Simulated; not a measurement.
V2CF2:
```xyz
5
Lattice="2.9862 0.0000 0.0000 -1.4931 2.5861 0.0000 0.0000 0.0000 35.0000" Properties=species:S:1:pos:R:3 pbc="T T F"
F      0.0000     1.7241    15.2002
V      1.4931     0.8620    16.4809
C      0.0000     0.0000    17.5000
V      0.0000     1.7241    18.5191
F      1.4931     0.8620    19.7998
```
Free-standing layer in the xy plane with vacuum along z and no interaction between images.

In-plane strain on the PBE-relaxed layer, atoms relaxed; plane-wave PAW PBE. Strained cells keep their symmetry and size, so buckling under compression is not allowed; words on stability below refer to the unstrained layer.

| strain x / y (%) | ΔE (meV/atom) | tension xx (N/m) | tension yy (N/m) | thickness (Å) | work function (eV) |
|---|---|---|---|---|---|
| -4 / -4 | 40.4 | -11.36 | -11.36 | 4.76 | 5.29 |
| -2 / -2 | ? | ? | ? | ? | ? |
| -1 / 0 | 0.8 | -1.70 | -0.77 | 4.62 | 5.33 |
| 0 / 0 | 0.0 | 0.00 | 0.00 | 4.60 | 5.34 |
| 1 / 0 | 0.8 | 1.60 | 0.72 | 4.58 | 5.35 |
| 2 / 2 | 8.8 | 4.43 | 4.43 | 4.52 | 5.38 |
| 4 / 4 | ? | ? | ? | ? | ? |

Task: Complete the blanks.

Result: 
- -2 / -2, ΔE (meV/atom): 9.6
- -2 / -2, tension xx (N/m): -5.23
- -2 / -2, tension yy (N/m): -5.23
- -2 / -2, thickness (Å): 4.68
- -2 / -2, work function (eV): 5.31
- 4 / 4, ΔE (meV/atom): 33.7
- 4 / 4, tension xx (N/m): 7.71
- 4 / 4, tension yy (N/m): 7.71
- 4 / 4, thickness (Å): 4.44
- 4 / 4, work function (eV): 5.40

Space group P-3m1 (M2XT2 MXene (fcc sites)-type). The layer was typed in or built on a layer type; whether it exists free-standing was not checked. The cell was relaxed with PBE under the symmetry of its start; its stability against distortions is not shown here. The workflow began spin-polarised and lost its moments, and all rows of the table are for the non-magnetic state, run without spin polarisation. An antiferromagnetic state, which may lie lower in this layer, is not ruled out. No Hubbard U is applied.

Potentials: the later of the program's two PAW sets.
